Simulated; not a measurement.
## YAl$_{2}$Si$_{2}$, first-principles data

YAl$_{2}$Si$_{2}$:
Space group P-3m1 (No. 164); a = b = 4.211 Å, c = 6.562 Å, α = β = 90.00°, γ = 120.00°

| atom | site | symmetry | x | y | z |
|---|---|---|---|---|---|
| Y | 1a | -3m. | 0.0000 | 0.0000 | 0.0000 |
| Al | 2d | 3m. | 0.6667 | 0.3333 | 0.3549 |
| Si | 2d | 3m. | 0.3333 | 0.6667 | 0.2599 |

Space group P-3m1 (No. 164); conventional cell a = b = 4.2108 Å, c = 6.5615 Å, α = β = 90.00°, γ = 120.00°.

Method: the unnamed program at the PBE level (PAW). The cell and atoms are relaxed at this level. Other levels are named where they apply.

### Cell and energy

| Item | Result |
|---|---|
| Volume per atom | 20.15 Å³ |
| Density | 3.28 g/cm³ |
| Formation energy from the elements (no fitted shifts) | -0.39 eV/atom |

### Electronic structure

| Property | Result |
|---|---|
| Electronic character | metallic (no gap) |
| Density of states at the Fermi level | 0.35 states/eV per atom (mean over ±0.08 eV) |

The workflow started from a Materials Project entry (that database holds measured and hypothetical structures alike); the Crystallography Open Database files this formula in space group No. 164, but the cells were not matched. Whether it is the stable phase at ambient conditions was not checked. Symmetry was held in the PBE relaxation; whether a distortion lowers the energy is not shown. The run is not spin-polarised. The references are the lowest solids computed at this level, not always the standard phases. Scalar-relativistic: spin–orbit coupling is off unless named, which matters more the heavier the elements.

Potentials: the later of the program's two PAW sets.
